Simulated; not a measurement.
Consider the following.

SiRu:
```yaml
crystal:
  lattice:
    - [4.70638, 0.00000, 0.00000]
    - [0.00000, 4.70638, 0.00000]
    - [0.00000, 0.00000, 4.70638]
  atoms:
    - { symbol: Si, position: [0.16241, 0.33759, 0.66241] }
    - { symbol: Si, position: [0.33759, 0.66241, 0.16241] }
    - { symbol: Si, position: [0.66241, 0.16241, 0.33759] }
    - { symbol: Si, position: [0.83759, 0.83759, 0.83759] }
    - { symbol: Ru, position: [0.87054, 0.62946, 0.37054] }
    - { symbol: Ru, position: [0.62946, 0.37054, 0.87054] }
    - { symbol: Ru, position: [0.37054, 0.87054, 0.62946] }
    - { symbol: Ru, position: [0.12946, 0.12946, 0.12946] }
```

This is the r²SCAN-relaxed structure. Cartesian axes are those of the cell as given.

All from DFT-r²SCAN with PAW potentials, unless another level is named. Give the band gap.

0.29 eV (indirect).

And the formation energy from the elements (no fitted shifts)?

-0.66 eV/atom.

And the smallest direct gap on the standard path?

0.41 eV.

And the conduction-band minimum?

off the standard path, at k = (0.000, 0.208, 0.315).

What about the valence-band maximum?

on the Γ–X line, 47 % of the way from Γ.

Space group P2_13. The cell was relaxed with r²SCAN under the symmetry of its start. No spin polarisation was allowed. The references are the lowest solids computed at this level, not always the standard phases. Scalar-relativistic: spin–orbit coupling is off unless named, which matters more the heavier the elements.

Potentials: the earlier of the program's two PAW sets.
